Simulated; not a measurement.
SiC:
```yaml
crystal:
  lattice:
    - [3.07292, 0.00000, 0.00000]
    - [-1.53646, 2.66123, 0.00000]
    - [0.00000, 0.00000, 10.05648]
  atoms:
    - { symbol: Si, position: [0.66667, 0.33333, 0.93785] }
    - { symbol: Si, position: [0.33333, 0.66667, 0.43785] }
    - { symbol: Si, position: [0.00000, 0.00000, 0.68794] }
    - { symbol: Si, position: [0.00000, 0.00000, 0.18794] }
    - { symbol: C, position: [0.66667, 0.33333, 0.74978] }
    - { symbol: C, position: [0.33333, 0.66667, 0.24978] }
    - { symbol: C, position: [0.00000, 0.00000, 0.50042] }
    - { symbol: C, position: [0.00000, 0.00000, 0.00042] }
```

Relaxed with HSE06. Special points in fractions of this cell's reciprocal vectors: Γ (0.000, 0.000, 0.000); M (0.500, 0.000, 0.000); K (0.333, 0.333, 0.000); A (0.000, 0.000, 0.500); L (0.500, 0.000, 0.500); H (0.333, 0.333, 0.500).

List the band energies nearest the valence-band maximum at these points for the unnamed program at the HSE06 level (PAW).

In eV from the valence-band maximum; about four levels below and three above (degenerate sets whole), none deeper than 8.9 eV; points with the same levels are listed once.

```tsv
k	below	above
Γ	-0.64 -0.64 -0.04 0.00 0.00	6.32 6.93 7.60
M	-2.60 -2.43 -1.72 -1.23	3.15 3.30 5.30
K	-4.35 -3.10 -3.10 -1.82	4.99 4.99 6.36
A	-0.23 -0.23 -0.23 -0.23	6.54 6.54 8.09 8.09
L	-2.69 -2.69 -1.70 -1.70	3.58 3.58 5.28 5.28
H	-2.99 -2.99 -2.67 -2.67	4.22 4.22 7.96 7.96
```

Space group P6_3mc (4H polytype). Symmetry was held in the HSE06 relaxation. The hybrid was solved on a coarse mesh, the path and, where they were found, the r²SCAN edge points; its band edges are the extreme levels among these.

Potentials: the later of the program's two PAW sets.
